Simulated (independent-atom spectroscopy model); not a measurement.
Calculated: specular X-ray reflectivity by Parratt recursion with Névot-Croce roughness and Henke factors; no beam divergence or background; θ is the grazing angle of incidence, not 2θ. Photon energy 10000 eV (λ = 1.2398 Å).

Question: A film of In lies on Si (density 2.33 g/cm³, roughness 0.74 nm). What thickness, density and surface roughness give this curve?

(θ (°), log₁₀ R): (0.060, -0.01), (0.070, -0.02), (0.080, -0.02), (0.090, -0.02), (0.100, -0.02), (0.110, -0.03), (0.120, -0.03), (0.130, -0.03), (0.140, -0.03), (0.150, -0.04), (0.160, -0.04), (0.170, -0.04), (0.180, -0.05), (0.190, -0.05), (0.200, -0.06), (0.210, -0.06), (0.220, -0.07), (0.230, -0.08), (0.240, -0.09), (0.250, -0.10), (0.260, -0.12), (0.270, -0.15), (0.280, -0.20), (0.290, -0.30), (0.300, -0.49), (0.310, -0.63), (0.320, -0.88), (0.330, -0.87), (0.340, -0.95), (0.350, -1.26), (0.360, -1.30), (0.370, -1.17), (0.380, -1.28), (0.390, -1.62), (0.400, -1.72), (0.410, -1.49), (0.420, -1.47), (0.430, -1.69), (0.440, -2.07), (0.450, -2.01), (0.460, -1.76), (0.470, -1.73), (0.480, -1.93), (0.490, -2.33), (0.500, -2.40), (0.510, -2.09), (0.520, -1.97), (0.530, -2.07), (0.540, -2.40), (0.550, -2.78), (0.560, -2.53), (0.570, -2.27), (0.580, -2.22), (0.590, -2.39), (0.600, -2.79), (0.610, -3.06), (0.620, -2.71), (0.630, -2.48), (0.640, -2.47), (0.650, -2.67)

Answer: The curve was made with thickness 53.3 nm, density 7.3 g/cm³ and roughness 0.77 nm. In a fit the fringe spacing fixes the thickness, the fringe contrast, and the critical angle where the film's is the higher one, the density, and the decay at high angle the roughness.
